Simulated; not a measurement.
Input file for the program:

Input:
```yaml
crystal:
  lattice:
    - [0.0, 2.6155815652, 2.6155815652]
    - [2.6155815652, 0.0, 2.6155815652]
    - [2.6155815652, 2.6155815652, 0.0]
  atoms:
    - { symbol: Ta, position: [0.0, 0.0, 0.0] }
    - { symbol: Al, position: [0.5, 0.5, 0.5] }
kpoints:
  mp_grid: { grid: [10, 10, 10] }
  band_path:
    path:
      - [[0.0, 0.0, 0.0], [0.5, 0.0, 0.5], [0.625, 0.25, 0.625]]  # Γ-X-U
      - [[0.375, 0.375, 0.75], [0.0, 0.0, 0.0], [0.5, 0.5, 0.5], [0.5, 0.25, 0.75], [0.5, 0.0, 0.5]]  # K-Γ-L-W-X
    npoints: 12
basis: { xc_grid: 2 }
hamiltonian:
  xc: pbesol
  pseudopotentials: { paw: { folder: ./paw }, kind: paw_fr }
magnetization: { noncollinear: true, spin_orbit: true }
scf:
  n_extra_bands: 12
  convergence: { dr2_threshold: 0.0000000001 }
  occupations: { method: gaussian, width: 0.05 }
output: { eigenvalues: true }
```

Output (shortened):

```
Pseudopotentials: kind: paw_fr
Pseudopotential: Ta, paw, valence charge 13
Pseudopotential: Al, paw, valence charge 3
Functional definition: PBEsol
non-collinear run that drives no moment, with spin-orbit …
Crystal: 2 atoms, lattice volume = 35.788 Å³
Basis set: ecut = 420 eV, 725 PW (Γ), exchange–correlation on 50×50×50 points (8 copies of the dense FFT grid, shifted against one another)
Bands: 28, of which v1, the nominal top of the filled ones, is band 16 counted from 1 (15 counted from 0)
Symmetry: 48 space group operations + 48 with time reversal
k-points: 47 of 1000
Projection manifold: j_resolved (fully-relativistic pseudo-atomic orbitals)
PAW frozen core: Ta, regenerated for the run's functional, and the local potential with it
PAW frozen core: Al, regenerated for the run's functional, and the local potential with it
Initial density: superposition of atomic densities (chi_scale 0.1, normalization cell, long waves kept (reshape's long-wave potential 0.00 eV rms))
Initial wavefunctions: pseudopotential atomic-orbital guess
Eigensolver: davidson
Functional: x = pbesol(κ = 0.804, μ = 0.12345679012345678), c = pbesol(β = 0.046)
SCF iter   1: F=—  HF=-10353.262832 eV  |F-HF|=—  |Δ(HF+E_count)|=         —  Δρ=4.15e-2  dr2=6.90e-1  dr2_m=0.00e0 (ungated)  ethr=3.10e-3  |M|=0.00e0 ∫|m|=0.00e0 μB  |m|>n=0.0e0 m-floor=0.0e0 τ_xc=0.0e0  β_m=0.30  ⟨swp⟩=6.4  Hψ=4195  notcnv=0  defer=18
all-band conjugate gradients solve this SCF's bands
preconditioner: auto → none
SCF iter   2: F=—  HF=-10353.049518 eV  |F-HF|=—  |Δ(HF+E_count)|=   2.13e-1  Δρ=2.27e-2  dr2=1.06e-1  dr2_m=0.00e0 (ungated)  ethr=3.10e-3  |M|=0.00e0 ∫|m|=0.00e0 μB  |m|>n=0.0e0 m-floor=0.0e0 τ_xc=0.0e0  β_m=0.39  ⟨swp⟩=2.7  Hψ=1146  notcnv=0  defer=254
SCF iter   3: F=—  HF=-10353.014135 eV  |F-HF|=—  |Δ(HF+E_count)|=   3.54e-2  Δρ=1.06e-2  dr2=1.67e-2  dr2_m=0.00e0 (ungated)  ethr=6.60e-4  |M|=0.00e0 ∫|m|=0.00e0 μB  |m|>n=0.0e0 m-floor=0.0e0 τ_xc=0.0e0  β_m=0.61  ⟨swp⟩=2.2  Hψ=831  notcnv=0  defer=256
SCF iter   4: F=—  HF=-10353.007696 eV  |F-HF|=—  |Δ(HF+E_count)|=   6.44e-3  Δρ=3.44e-4  dr2=5.88e-5  dr2_m=0.00e0 (ungated)  ethr=1.04e-4  |M|=0.00e0 ∫|m|=0.00e0 μB  |m|>n=0.0e0 m-floor=0.0e0 τ_xc=0.0e0  β_m=0.61  ⟨swp⟩=1.2  Hψ=552  notcnv=0  defer=256
SCF iter   5: F=—  HF=-10353.007682 eV  |F-HF|=—  |Δ(HF+E_count)|=   1.46e-5  Δρ=8.42e-5  dr2=6.27e-7  dr2_m=0.00e0 (ungated)  ethr=3.67e-7  |M|=0.00e0 ∫|m|=0.00e0 μB  |m|>n=0.0e0 m-floor=0.0e0 τ_xc=0.0e0  β_m=0.78  ⟨swp⟩=2.7  Hψ=862  notcnv=0  defer=256
SCF iter   6: F=—  HF=-10353.007683 eV  |F-HF|=—  |Δ(HF+E_count)|=   9.14e-7  Δρ=8.37e-6  dr2=1.99e-8  dr2_m=0.00e0 (ungated)  ethr=3.92e-9  |M|=0.00e0 ∫|m|=0.00e0 μB  |m|>n=0.0e0 m-floor=0.0e0 τ_xc=0.0e0  β_m=0.72  ⟨swp⟩=2.7  Hψ=1051  notcnv=0  defer=256
SCF iter   7: F=—  HF=-10353.007683 eV  |F-HF|=—  |Δ(HF+E_count)|=   8.57e-9  Δρ=1.89e-6  dr2=7.37e-10  dr2_m=0.00e0 (ungated)  ethr=1.24e-10  |M|=0.00e0 ∫|m|=0.00e0 μB  |m|>n=0.0e0 m-floor=0.0e0 τ_xc=0.0e0  β_m=0.85  ⟨swp⟩=2.2  Hψ=865  notcnv=0  defer=256
SCF iter   8: F=-10353.007683 eV  HF=-10353.007683 eV  |F-HF|=7.28e-12  |Δ(HF+E_count)|=  1.78e-10  Δρ=1.26e-7  dr2=4.51e-12  dr2_m=0.00e0 (ungated)  ethr=1.00e-12  |M|=0.00e0 ∫|m|=0.00e0 μB  |m|>n=0.0e0 m-floor=0.0e0 τ_xc=0.0e0  ⟨swp⟩=8.2  Hψ=2785  notcnv=0
SCF 1 converged in 8 iterations: F = -10353.007683 eV  dr2 = 4.51e-12
NSCF: frozen V_eff on 74 k-points
SCF converged after 8 iterations
Magnetization: |M| = 0.0000 μB,  M = (+0.0000, +0.0000, +0.0000) μB
Absolute magnetization: 0.0000 μB (∫|m|)
  site 0: m = (+0.0000, +0.0000, +0.0000) μB, |m| = 0.0000 μB  (R = 1.08 Å)
  site 1: m = (+0.0000, +0.0000, +0.0000) μB, |m| = 0.0000 μB  (R = 1.08 Å)
Free energy (F): -10353.007683 eV
Harris-Foulkes:  -10353.007683 eV  (|F-HF|=7.28e-12)
Internal energy: -10353.006531 eV  (E = F + TS)
E sigma→0 (E₀):  -10353.007107 eV
Entropy (-TS):   -0.001151 eV (-0.576 meV/atom)
Fermi energy:    12.579882 eV
--- Per-component energies (eV) ---
  E_band       = -168.096218
  E_kinetic    = 412.934666
  E_local      = -818.771397  (includes V_loc(G=0)·N_el)
  E_nonlocal   = 3.560068
  E_hartree    = 302.364276
  E_xc         = -353.729101
  E_vxc        = -259.771679  (∫ρ·V_xc dr)
  E_paw        = -8659.383090  (= ΣΔE_a)
  E_vpaw       = -110.776432  (= ΣTr[D̂ρ^β])
  E_aug_tail   = 0.000067  (compensation charges beyond the density's cutoff)
  E_ewald      = -1240.220068
  E_core_change = 0.238047  (= ΣΔE_core)
  E_smearing   = -0.001151  (= −TS)
  E_closure    =  0.000000  (closes the sum)
  Σ components = -10353.007683   (vs F -10353.007683, Δ=0.00e0)
  [band-id]    e_kinetic+e_local+e_nonlocal+2·e_hartree+e_vxc+e_vpaw+e_augmentation_tail = -168.096153   (vs E_band -168.096218, Δ=6.44e-5)
--- Band table (eV; the first three rows and the last of 47) ---
  k-point 0: bands = ["-55.1744", "-55.1744", "-28.0753", "-28.0753", "-19.3275", "-19.3275", "-19.3275", "-19.3275", "3.3578", "3.3578", "11.8241", "11.8241", "11.8241", "11.8241", "12.1641", "12.1641", "12.7781", "12.7781", "12.7781", "12.7781", "17.6268", "17.6268", "18.0557", "18.0557", "18.0557", "18.0557", "21.0490", "21.0490"]
  k-point 1: bands = ["-55.1740", "-55.1740", "-28.0778", "-28.0778", "-19.3391", "-19.3391", "-19.3298", "-19.3298", "3.5631", "3.5631", "11.6491", "11.6491", "11.8231", "11.8231", "12.1888", "12.1888", "12.5752", "12.5752", "12.7135", "12.7135", "17.5092", "17.5092", "18.2778", "18.2778", "18.5048", "18.5048", "21.4272", "21.4272"]
  k-point 2: bands = ["-55.1729", "-55.1729", "-28.0845", "-28.0845", "-19.3694", "-19.3694", "-19.3361", "-19.3361", "4.1611", "4.1611", "11.0151", "11.0151", "11.5667", "11.5667", "11.8854", "11.8854", "12.7722", "12.7722", "12.9521", "12.9521", "16.7886", "16.7886", "19.3130", "19.3130", "19.6054", "19.6054", "21.6822", "21.6822"]
  k-point 46: bands = ["-55.1689", "-55.1689", "-28.1096", "-28.1096", "-19.4369", "-19.4369", "-19.4043", "-19.4043", "7.4852", "7.4852", "9.8241", "9.8241", "10.0864", "10.0864", "10.7788", "10.7788", "14.2973", "14.2973", "15.1084", "15.1084", "15.3636", "15.3636", "15.5835", "15.5835", "17.6727", "17.6727", "24.0409", "24.0409"]
  band table: 28 of 28 bands, residual norms ≤ 1.0e-3 eV
```

Cost: very roughly 11 core-seconds on shared cores.

Space group Fm-3m (rock salt). The start of the workflow was typed in or built on a structure type; neither database checked (COD, Materials Project) lists it. Whether it is the stable phase at ambient conditions was not checked. The cell was relaxed with PBEsol under the symmetry of its start. At this level the phase is mechanically unstable. No spin polarisation was allowed. Its formation energy is positive at this level, so the cell may be metastable or incomplete.

Potentials: the earlier of the program's two PAW sets. The files were generated under PBE; for other functionals the program regenerates the frozen cores, and for LDA and PBEsol the local potential too.

The program is a plane-wave DFT code.
